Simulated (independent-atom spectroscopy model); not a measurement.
X-ray fluorescence of KNaCl₂

Material: KNaCl₂, density 2.108 g/cm³ (from a DFT-relaxed cell). Simulated primary fluorescence of a thick homogeneous sample (Sherman equation, xraylib cascade cross sections); no secondary enhancement or detector response. Only a fixed set of main lines is modelled (Kα, Kβ; from Sc Lℓ, Lη, Lα, Lβ1-4,6,15, Lγ1-3; from Gd Mα and Mβ, which are rough), and Siegbahn partners within 80 eV are merged at their weighted mean. Lines under 1 keV or 0.3 % are left out.

Conditions: 59.54 keV photons, incidence 45°, take-off 45° from the surface.

| energy (keV) | assignment | relative intensity | depth (μm) |
| --- | --- | --- | --- |
| 2.622 | Cl Kα1,2 | 100.0 | 10 |
| 2.816 | Cl Kβ1,3 | 9.8 | 12 |
| 3.313 | K Kα1,2 | 51.3 | 4.5 |
| 3.590 | K Kβ1,3 | 7.4 | 5.6 |

The depth is the 1/e sampling depth of each line in this geometry.

Question: How do the shares of the listed intensity compare with the atomic fractions?

Answer: Cl: 65.2 % of the intensity, 50.0 % of the atoms; K: 34.8 % of the intensity, 25.0 % of the atoms. Excitation, fluorescence yield and absorption in the matrix differ from line to line. No peak is listed for Na (not excited, outside the range or under the cut).
